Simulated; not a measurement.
BaN (hypothetical zinc blende phase, run without spin polarisation), relaxed with PBEsol (plane waves, PAW): a = b = c = 5.952 Å, α = β = γ = 90.00°.

```
Quantity              Result
--------------------  ------
ΔH_f (eV/atom)          0.15
B₀ by P(V) fit (GPa)    44.2
```

Task: The same phase is relaxed and computed with PBE in the same code. What are the cell and these values now?

Result: a = b = c = 6.0585 Å, α = β = γ = 90.00°.

- ΔH_f (eV/atom): 0.22
- B₀ by P(V) fit (GPa): 39.7

Typed or built starts, not in the databases checked: BaN, zinc blende. Spin polarisation was not tried, though the odd electron count leaves a hole in the N 2p bands and a ferromagnetic state may lie lower. All cells were relaxed under the symmetry of their starts; stability against distortions was not tested throughout. Scalar-relativistic: spin–orbit coupling is off unless named, which matters more the heavier the elements.

Potentials: the earlier of the program's two PAW sets. The files were generated under PBE; for other functionals the program regenerates the frozen cores, and for LDA and PBEsol the local potential too.

The program is a plane-wave DFT code.

Formation energies count from the lowest solids of the elements computed at the same level, not from gases.
